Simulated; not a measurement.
Input, command and steps of a relaxation.

```yaml
crystal:
  lattice:
    - [0.0, 3.1990637006, 3.1990637006]
    - [3.1990637006, 0.0, 3.1990637006]
    - [3.1990637006, 3.1990637006, 0.0]
  atoms:
    - { symbol: Ta, position: [0.0, 0.0, 0.0] }
    - { symbol: Sn, position: [0.25, 0.25, 0.25] }
    - { symbol: Sn, position: [0.75, 0.75, 0.75] }
basis:
  ecutwfc: 420
kpoints:
  mp_grid: { grid: [6, 6, 6] }
hamiltonian:
  xc: pbe
scf:
  occupations: { method: gaussian, width: 0.1 }
  lower_state_search: "off"
output:
  forces: true
  stress: true
  eigenvalues: true
relax:
  adjacent_minimum: "off"
  f_tol: 0.04
  max_steps: 70
  cell: { stress_tol: 0.4 }
```

```bash
dft run input.yaml --threads 1 --pin off --max-ram 2560MiB --backend cpu --events-out ev --progress --plain --runs-dir out
```

Method: DFT PBE, scalar-relativistic, plane waves, PAW.

Of 5 frames 5 are shown, positions in Å and forces in eV/Å; the SCF threshold varies from step to step. Steps run on the plane waves of an earlier cell, with a Pulay correction in the pressure. The basis is chosen afresh for the last frame, the zero of the energies, and at times for earlier ones too; energy and pressure step there, also at an unchanged geometry.

```xyz
3
Lattice="0.0000 3.1991 3.1991 3.1991 0.0000 3.1991 3.1991 3.1991 0.0000" Properties=species:S:1:pos:R:3:forces:R:3 pbc="T T T" step=1 free_energy_over_end_meV_per_atom=219.24 pressure_GPa=20.18
Ta    0.0000    0.0000    0.0000    0.0000    0.0000    0.0000
Sn    1.5995    1.5995    1.5995    0.0000    0.0000    0.0000
Sn    4.7986    4.7986    4.7986    0.0000    0.0000    0.0000
3
Lattice="0.0000 3.3550 3.3550 3.3550 0.0000 3.3550 3.3550 3.3550 0.0000" Properties=species:S:1:pos:R:3:forces:R:3 pbc="T T T" step=2 free_energy_over_end_meV_per_atom=5.98 pressure_GPa=2.33
Ta    0.0000    0.0000    0.0000    0.0000    0.0000    0.0000
Sn    1.6775    1.6775    1.6775    0.0000    0.0000    0.0000
Sn    5.0325    5.0325    5.0325    0.0000    0.0000    0.0000
3
Lattice="0.0000 3.3777 3.3777 3.3777 0.0000 3.3777 3.3777 3.3777 0.0000" Properties=species:S:1:pos:R:3:forces:R:3 pbc="T T T" step=3 free_energy_over_end_meV_per_atom=1.63 pressure_GPa=0.53
Ta    0.0000    0.0000    0.0000    0.0000    0.0000    0.0000
Sn    1.6888    1.6888    1.6888    0.0000    0.0000    0.0000
Sn    5.0665    5.0665    5.0665    0.0000    0.0000    0.0000
3
Lattice="0.0000 3.3848 3.3848 3.3848 0.0000 3.3848 3.3848 3.3848 0.0000" Properties=species:S:1:pos:R:3:forces:R:3 pbc="T T T" step=4 free_energy_over_end_meV_per_atom=1.42 pressure_GPa=-0.01
Ta    0.0000    0.0000    0.0000    0.0000    0.0000    0.0000
Sn    1.6924    1.6924    1.6924    0.0000    0.0000    0.0000
Sn    5.0773    5.0773    5.0773    0.0000    0.0000    0.0000
3
Lattice="0.0000 3.3848 3.3848 3.3848 0.0000 3.3848 3.3848 3.3848 0.0000" Properties=species:S:1:pos:R:3:forces:R:3 pbc="T T T" step=5 free_energy_over_end_meV_per_atom=0.00 pressure_GPa=-0.01
Ta    0.0000    0.0000    0.0000    0.0000    0.0000    0.0000
Sn    1.6924    1.6924    1.6924    0.0000    0.0000    0.0000
Sn    5.0773    5.0773    5.0773    0.0000    0.0000    0.0000
```

The start puts this composition into another compound's structure type, which needn't suit it. At the end the space group is Fm-3m (tolerance 0.05 Å).

The run took 8.4 s on 1 thread of Intel(R) Xeon(R) Platinum 8488C (Sapphire Rapids), with other jobs on the host, peak memory 0.4 GiB.

The k mesh is coarse. Spin–orbit coupling is left out, which can shift energies with elements as heavy as these.